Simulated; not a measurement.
Relaxed-ion elastic tensor of LiTaO₃ in space group R3c (No. 161; Li on 6a, Ta on 6a, O on 18b) in GPa (Voigt order), DFT-PBEsol with PAW potentials; density 7.47 g/cm³, 10.49 Å³ per atom.

```
  231   50.2   82.8  -10.2    0.0    0.0
 50.2    231   82.8   10.2    0.0    0.0
 82.8   82.8    273    0.0    0.0    0.0
-10.2   10.2    0.0   94.0    0.0    0.0
  0.0    0.0    0.0    0.0   94.0  -10.2
  0.0    0.0    0.0    0.0  -10.2   90.6
```

Q: Is the crystal mechanically stable?

A: Yes: the smallest eigenvalue of C is 82.0 GPa.

Q: Work out the Voigt, Reuss and Hill averages.

A: K_V = 130, K_R = 127, K_H = 128; G_V = 90.4, G_R = 88.9, G_H = 89.7 GPa.

Q: Give Young's modulus, Poisson's ratio, Pugh's ratio and the universal anisotropy index.

A: E = 9KG/(3K + G) = 218 GPa; ν = 0.22; K/G = 1.43 (brittle by the Pugh limit of 1.75); A_U = 5G_V/G_R + K_V/K_R − 6 = 0.10.

Q: Estimate the sound speeds and the Debye temperature.

A: v_l = √((K + 4G/3)/ρ) = 5760 m/s, v_t = √(G/ρ) = 3470 m/s, mean 3830 m/s; Θ = (h/k)(3n/4πV)^(1/3) v_m = 521 K.

Q: Solve the Christoffel equation for the three sound speeds along x, y, z.

A: Eigenvalues of C_ijkl n_j n_l equal ρv² (piezoelectric stiffening left out). In km/s, slowest first: x 3.31, 3.71, 5.57; y 3.48, 3.53, 5.58; z 3.55, 3.55, 6.04.

Q: How much does each axis shrink under pressure?

A: Linear compressibilities β_i = Σ_j S_ij (j = 1 to 3): x 3.0, y 3.0, z 1.8 per TPa.

The cell was relaxed with PBEsol under the symmetry of its start. The run is not spin-polarised. Spin–orbit coupling is left out wherever it is not named.

Potentials: the earlier of the program's two PAW sets. The files were generated under PBE; for other functionals the program regenerates the frozen cores, and for LDA and PBEsol the local potential too.
